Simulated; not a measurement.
Ca3BiN (anti-perovskite)

```
Ca3BiN
1.0
    4.88522     0.00000     0.00000
    0.00000     4.88522     0.00000
    0.00000     0.00000     4.88522
Ca Bi N
3 1 1
Direct
  0.50000   0.00000   0.50000
  0.00000   0.50000   0.50000
  0.50000   0.50000   0.00000
  0.00000   0.00000   0.00000
  0.50000   0.50000   0.50000
```

The slice is a {110} plane (indices of the conventional cell) through the point (0.500, 0.500, 0.500) (fractional), spanned by u = [100] and v = [011] in vectors of this cell: u (4.89 Å) and v (6.91 Å, at 90° to u). It covers one period; positions are fractions (u, v).

Calculation: r2SCAN (plane waves to 500 eV, PAW, scalar-relativistic). k mesh 7×7×7. These are valence fields of a PAW run, semicore shells included where kept as valence: close to a nucleus they are smooth pseudo fields. Ca3BiN was relaxed with its symmetry unable to fall. Spin-orbit coupling is left out, though Bi is heavy.

**Question.** What is the valence density on the shortest Ca–N line in this plane (2.44 Å), at its midpoint?

**Answer.** 0.28 e/Å³.

**Question.** What is the ELF at the midpoint of the shortest Ca–N line in this plane (2.44 Å)?

**Answer.** 0.1.

**Question.** Sketch the valence electron density on this plane as a map.

**Answer.** 
| v \ u | 0.00 | 0.18 | 0.35 | 0.53 | 0.71 | 0.88 |
|---|---|---|---|---|---|---|
| 0.88 | -0.2 | -0.7 | -0.7 | -0.1 | -1.0 | -0.5 |
| 0.75 | -1.2 | -1.2 | -1.0 | -0.9 | -1.1 | -1.2 |
| 0.62 | -1.4 | -1.0 | -0.3 | 0.1 | -0.6 | -1.2 |
| 0.50 | -1.3 | -0.8 | 0.4 | 0.9 | -0.2 | -1.0 |
| 0.38 | -1.4 | -1.0 | -0.3 | 0.1 | -0.6 | -1.2 |
| 0.25 | -1.2 | -1.2 | -1.0 | -0.9 | -1.1 | -1.2 |
| 0.12 | -0.2 | -0.7 | -0.7 | -0.1 | -1.0 | -0.5 |
| 0.00 | 0.5 | -0.2 | 0.2 | 0.8 | -0.4 | 0.2 |

Values: log₁₀ of the valence density in e/Å³. The scale is logarithmic, as a density can span decades between atoms and voids.
